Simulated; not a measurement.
Q: Each is relaxed and computed with LDA in a plane-wave PAW code. Which is the only one with a gap?
A. InAs, rock salt
B. MgB2, P6/mmm (Mg on 1a, B on 2d)
C. NbC, rock salt
D. MgO, rock salt

A: D, MgO, rock salt. MgO: gap 5.03 eV (direct); MgB2: metal; NbC: metal; InAs: metal. Not the usual ambient phase: InAs, rock salt. All cells were relaxed under the symmetry of their starts (and spin orders); stability against distortions was not tested throughout. Rows with no word on spin ran without spin polarisation. Spin–orbit coupling is left out wherever it is not named.

Potentials: the later of the program's two PAW sets.
